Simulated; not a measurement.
A run. Input:

Input:
```yaml
crystal:
  lattice:
    - [2.9755216507, 0.0, 0.0]
    - [-1.4877608253, 2.551363702, 0.0]
    - [0.0, 0.0, 42.0]
  periodic: [true, true, false]
  atoms:
    - { symbol: O, position: [0.6666666667, 0.3333333333, 0.4092404733] }
    - { symbol: W, position: [0.3333333333, 0.6666666667, 0.4381231452] }
    - { symbol: C, position: [0.6666666667, 0.3333333333, 0.4690923226] }
    - { symbol: Ti, position: [0.0, 0.0, 0.5] }
    - { symbol: C, position: [0.3333333333, 0.6666666667, 0.5309076774] }
    - { symbol: W, position: [0.6666666667, 0.3333333333, 0.5618768548] }
    - { symbol: O, position: [0.3333333333, 0.6666666667, 0.5907595267] }
kpoints:
  mp_grid: { grid: [24, 24, 1] }
basis: { xc_grid: 2 }
hamiltonian:
  xc: pbe
  pseudopotentials: { kind: paw }
scf:
  occupations: { method: gaussian, width: 0.05 }
relax:
  f_tol: 0.005
  max_steps: 150
output:
  eigenvalues: true
  stress: true
  write_potential: true
  volumetric_format: []
```

Output (shortened):

```
WARN output.stress: scf.convergence.dr2_threshold = 2.5e-8 eV (the default of a walk held to its f_tol) is looser than the 7e-10 eV advised for a printed …
Relaxation: its limit of steps is 150 (relax.max_steps)
Pseudopotentials: kind: paw
Pseudopotential: O, paw, valence charge 6
Pseudopotential: W, paw, valence charge 14
Pseudopotential: C, paw, valence charge 4
Pseudopotential: Ti, paw, valence charge 12
Functional definition: PBE
Crystal: 7 atoms, lattice volume = 318.849 Å³
Basis set: ecut = 420 eV, 6125 PW (Γ), exchange–correlation on 40×40×576 points (8 copies of the dense FFT grid, shifted against one another)
Bands: 37, of which v1, the nominal top of the filled ones, is band 30 counted from 1 (29 counted from 0)
Symmetry: 4 space group operations
Space group: C2/m (ITA 12), of the structure as read, at distance tolerance 6.8e-5 Å
k-points: 157 of 576
Initial wavefunctions: pseudopotential atomic-orbital guess
Eigensolver: davidson
Functional: x = pbe(κ = 0.804, μ = 0.2195149727645171), c = pbe(β = 0.06672455060314922)
all-band conjugate gradients solve this SCF's bands
SCF 1 converged in 12 iterations: F = -24908.746836 eV  dr2 = 1.05e-9
relax step   1: F+E_penalty+E_count = -24908.74683588 eV  Δ(F+E_penalty+E_count) = +0.000e0 eV  max|allowed force component| = 9.617e-2 eV/Å  Δτ_max = 0.0000 Å  (12 SCF iters, dr2 threshold 6.25e-7 eV, accepted)
density extrapolation: transplant  |δρ|_rms = 3.047e-2 e/Å³  SAD shift = 1.167e-2 e/Å³
Crystal: 7 atoms, lattice volume = 318.849 Å³
Initial density: handed on by an earlier stage of this run
Initial wavefunctions: those handed on with the density
SCF 2 converged in 7 iterations: F = -24908.747628 eV  dr2 = 1.36e-8
relax step   2: F+E_penalty+E_count = -24908.74762763 eV  Δ(F+E_penalty+E_count) = -7.918e-4 eV  max|allowed force component| = 3.394e-2 eV/Å  Δτ_max = 0.0150 Å  (7 SCF iters, dr2 threshold 5.78e-7 eV, accepted)
density extrapolation: transplant  |δρ|_rms = 3.052e-2 e/Å³  SAD shift = 3.841e-3 e/Å³
Crystal: 7 atoms, lattice volume = 318.849 Å³
SCF 3 converged in 8 iterations: F = -24908.747862 eV  dr2 = 6.09e-10
relax step   3: F+E_penalty+E_count = -24908.74786205 eV  Δ(F+E_penalty+E_count) = -2.344e-4 eV  max|allowed force component| = 9.846e-3 eV/Å  Δτ_max = 0.0047 Å  (8 SCF iters, accepted)
density extrapolation: transplant  |δρ|_rms = 3.051e-2 e/Å³  SAD shift = 5.451e-4 e/Å³
Crystal: 7 atoms, lattice volume = 318.849 Å³
SCF 4 converged in 6 iterations: F = -24908.747877 eV  dr2 = 2.33e-9
relax step   4: F+E_penalty+E_count = -24908.74787682 eV  Δ(F+E_penalty+E_count) = -1.478e-5 eV  max|allowed force component| = 7.362e-4 eV/Å  Δτ_max = 0.0007 Å  (6 SCF iters, accepted)
WARN: The output density's exchange-correlation potential varies sharply where the density is thin …
SCF converged after 6 iterations
Free energy (F): -24908.747877 eV
Harris-Foulkes:  -24908.747877 eV  (|F-HF|=1.98e-9)
Internal energy: -24908.747711 eV  (E = F + TS)
E sigma→0 (E₀):  -24908.747794 eV
Entropy (-TS):   -0.000166 eV (-0.024 meV/atom)
Fermi energy:    -6.675750 eV
--- Per-component energies (eV) ---
  E_band       = -1731.385972
  E_kinetic    = 1703.982708
  E_local      = -327635.301368  (includes V_loc(G=0)·N_el)
  E_nonlocal   = 152.318816
  E_hartree    = 162729.871107
  E_xc         = -877.897408
  E_vxc        = -910.831159  (∫ρ·V_xc dr)
  E_paw        = -18683.770525  (= ΣΔE_a)
  E_vpaw       = -501.312679  (= ΣTr[D̂ρ^β])
  E_aug_tail   = 0.004869  (compensation charges beyond the density's cutoff)
  E_ewald      = 157702.044091
  E_smearing   = -0.000166  (= −TS)
  E_closure    =  0.000000  (closes the sum)
  Σ components = -24908.747877   (vs F -24908.747877, Δ=0.00e0)
--- Forces (eV/Å), atoms counted from 1 ---
  atom   1  O      0.00000000    -0.00007270    -0.00007564
  atom   2  W      0.00000000     0.00073620    -0.00017094
  atom   3  C      0.00000000    -0.00064162     0.00041446
  atom   4  Ti     0.00000000     0.00000000     0.00000000
  atom   5  C      0.00000000     0.00064162    -0.00041446
  atom   6  W      0.00000000    -0.00073620     0.00017094
  atom   7  O      0.00000000     0.00007270     0.00007564
  max |Σ_I F_I| component: 0.0 eV/Å
--- 2D stress c σ (N/m, compression-positive) ---
       -5.169160       0.000000       0.000000
        0.000000      -1.596455       0.000000
        0.000000       0.000000       0.000000
  P = ½ c Tr σ = -3.3828 N/m
  The stress holds the Pulay correction. Without it, at fixed plane waves: P = -3.8769 N/m
  The stress includes an estimate of the error left by incomplete SCF convergence (largest component -0.0001 N/m; it does not cover the PAW one-centre terms).
--- Band table (eV; the first three rows and the last of 157) ---
  k-point 0: bands = ["-81.5731", "-81.5731", "-64.3230", "-45.9101", "-45.9048", "-45.5239", "-45.5238", "-45.5058", "-45.5058", "-40.7032", "-40.3332", "-40.3227", "-26.0828", "-26.0720", "-20.0332", "-18.7647", "-14.5943", "-13.2154", "-11.8321", …
  k-point 1: bands = ["-81.5723", "-81.5723", "-64.3218", "-45.9076", "-45.9025", "-45.5268", "-45.5267", "-45.5187", "-45.5187", "-40.7015", "-40.3352", "-40.3317", "-26.0690", "-26.0587", "-20.0079", "-18.7555", "-14.5515", "-13.1921", "-11.8050", …
  k-point 2: bands = ["-81.5699", "-81.5699", "-64.3181", "-45.9005", "-45.8957", "-45.5564", "-45.5563", "-45.5353", "-45.5352", "-40.6965", "-40.3578", "-40.3411", "-26.0293", "-26.0204", "-19.9326", "-18.7286", "-14.4266", "-13.1244", "-11.9494", …
  k-point 156: bands = ["-81.5274", "-81.5274", "-64.2518", "-46.0849", "-46.0840", "-45.8123", "-45.8118", "-45.7704", "-45.7702", "-40.7250", "-40.6076", "-40.5387", "-25.4669", "-25.4668", "-18.0981", "-18.0781", "-13.4399", "-13.1931", "-13.1333", …
  band table: 37 of 37 bands, residual norms ≤ 1.0e-3 eV
--- Relaxed structure (4 steps of the walk, 4 accepted, 0 SCFs on fresh bases) ---
  F+E_penalty+E_count = -24908.74787682 eV   max|allowed force component| = 7.362e-4 eV/Å
  cell:  # Å, volume = 318.8488 Å³
    - [2.9755216507, -2.9156192516199106e-11, 0.0]
    - [-1.487760825325, 2.5513637020145783, 0.0]
    - [0.0, 0.0, 42.0]
  atoms:
    - { symbol: O, position: [0.6670101689752025, 0.33402033795040487, 0.40948109200092947] }
    - { symbol: W, position: [0.33304031090668335, 0.6660806218133668, 0.4382696098775541] }
    - { symbol: C, position: [0.6662471584532491, 0.33249431690649806, 0.46915734821785104] }
    - { symbol: Ti, position: [0.0, 0.0, 0.5] }
    - { symbol: C, position: [0.3337528415467509, 0.6675056830935019, 0.5308426517821488] }
    - { symbol: W, position: [0.6669596890933166, 0.3339193781866331, 0.561730390122446] }
    - { symbol: O, position: [0.33298983102479746, 0.665979662049595, 0.5905189079990705] }
```

Cost: about 7 core-minutes (a rough figure) on shared cores.

This run is a variant of the relaxed cell: strain +1 % along x, +0 % along y, atoms relaxed.

The layer was typed in or built on a layer type; whether it exists free-standing was not checked. The strained cell keeps its size and symmetry.

Potentials: the later of the program's two PAW sets.

The program is a plane-wave DFT code.
